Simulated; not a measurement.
CuC6:
```cif
data_C12Cu2
_chemical_formula_sum 'C12 Cu2'
_space_group_name_H-M_alt 'Amm2'
_space_group_IT_number 38
_space_group_name_Hall 'A 2 -2'
_cell_length_a 3.98073
_cell_length_b 7.46882
_cell_length_c 4.32233
_cell_angle_alpha 90.000
_cell_angle_beta 90.000
_cell_angle_gamma 90.000
loop_
_atom_site_label
_atom_site_type_symbol
_atom_site_symmetry_multiplicity
_atom_site_Wyckoff_symbol
_atom_site_fract_x
_atom_site_fract_y
_atom_site_fract_z
_atom_site_occupancy
C1 C 2 a 0.00000 0.00000 0.03133 1
C2 C 4 d 0.00000 0.16930 0.20338 1
C3 C 4 d 0.00000 0.33391 0.03545 1
C4 C 2 a 0.00000 0.00000 0.69594 1
Cu1 Cu 2 b 0.50000 0.50000 0.61086 1
```
(The calculation used a cell of 7 atoms; values per cell refer to that cell.)

Relaxed at zero pressure with PBEsol (plane waves, PAW).

Task: The volume is raised by 6 % and shape and atoms relax at that volume. What pressure results, and how do the axes share the change?

Result: -2.7 GPa; a 6.2 %, b -0.1 %, c -0.2 %; the energy rises by 6 meV/atom.

Task: Give the new structure.

Result: 
Space group Amm2 (No. 38); a = 4.229 Å, b = 7.465 Å, c = 4.315 Å, α = 90.00°, β = 90.00°, γ = 90.00°

```csv
atom,site,symmetry,x,y,z
C,2a,mm2,0.0000,0.0000,0.0410
C,4d,m..,0.0000,0.1689,0.2108
C,4d,m..,0.0000,0.3335,0.0419
C,2a,mm2,0.0000,0.0000,0.7040
Cu,2b,mm2,0.5000,0.5000,0.5656
```

The phase is kept; no other phase was compared at this pressure.

The start of the workflow was typed in or built on a structure type; neither database checked (COD, Materials Project) lists it. Its standing as an ambient phase is unchecked. Symmetry was held in the PBEsol relaxation. At this level the phase is dynamically unstable (imaginary phonons). No spin polarisation was allowed. Its formation energy is positive at this level, so the cell may be metastable or incomplete.

Potentials: the earlier of the program's two PAW sets. The files were generated under PBE; for other functionals the program regenerates the frozen cores, and for LDA and PBEsol the local potential too.
